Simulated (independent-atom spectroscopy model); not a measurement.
Ion backscattering of SrMnV₂Ag₂O₈

Material: SrMnV₂Ag₂O₈, density 4.921 g/cm³ (from a DFT-relaxed cell). Calculated for a thin film: kinematic factor at the mean atomic weight, Rutherford cross section in the laboratory frame with L'Ecuyer screening, area = atoms × cross section. Energy loss, isotope splitting and nuclear resonances are left out, resolution is ideal, and atoms about as light as the ion give no peak.

Input settings:

```yaml
task: "rbs"
elements: ["Sr", "Mn", "V", "Ag", "O"]
counts: [1, 1, 2, 2, 8]
density: 4.921   # g/cm^3
ion: "H"
ion_energy: 0.1   # MeV
scattering_angle: 120   # deg
```

Conditions: 0.1 MeV ¹H ions, scattering angle 120°.

```tsv
energy (keV)	assignment	relative intensity	kinematic factor	cross section (b/sr)
82.8	O	12.5	0.8277	14.6
94.2	V	25.3	0.9424	118
94.6	Mn	14.9	0.9465	139
96.6	Sr	33.4	0.9661	312
97.2	Ag	100.0	0.9724	466
```

Question: How do the shares of the listed intensity compare with the atomic fractions?

Answer: Ag: 53.7 % of the intensity, 14.3 % of the atoms; Sr: 18.0 % of the intensity, 7.1 % of the atoms; V: 13.6 % of the intensity, 14.3 % of the atoms; Mn: 8.0 % of the intensity, 7.1 % of the atoms; O: 6.7 % of the intensity, 57.1 % of the atoms. The Rutherford cross section grows roughly as Z².
